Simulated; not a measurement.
Crystals of one structure type (rock salt) and one family of elements, relaxed and computed with r²SCAN (plane waves, PAW).

```
crystal  K_Hill (GPa)  G_Hill (GPa)
-------  ------------  ------------
GaSb             63.4          20.1
InAs             72.3          34.4
GaAs             82.2          30.5
BiB              86.0          50.3
GaP              98.6             ?
BAs               133          65.6
BP                161          61.1
```

Problem. Fit a straight line to ln G against ln K and predict the withheld value.

Solution. Least squares on the 6 shown rows: ln G = 1.10 × ln K + (-1.304), with a scatter of 20 %. For GaP this gives 42.4. The run itself gave 40.8, within the scatter.

Constructed cells (a structure type filled with these elements, in neither database checked): GaAs, rock salt; BiB, rock salt; GaP, rock salt; BAs, rock salt; BP, rock salt. Typed or built starts, not in the databases checked: GaSb, rock salt. Not the usual ambient phase: GaSb, rock salt; InAs, rock salt; GaAs, rock salt; GaP, rock salt; BAs, rock salt; BP, rock salt. All cells were relaxed under the symmetry of their starts (and spin orders); stability against distortions was not tested throughout. Spin–orbit coupling is left out wherever it is not named.

Potentials: the later of the program's two PAW sets.
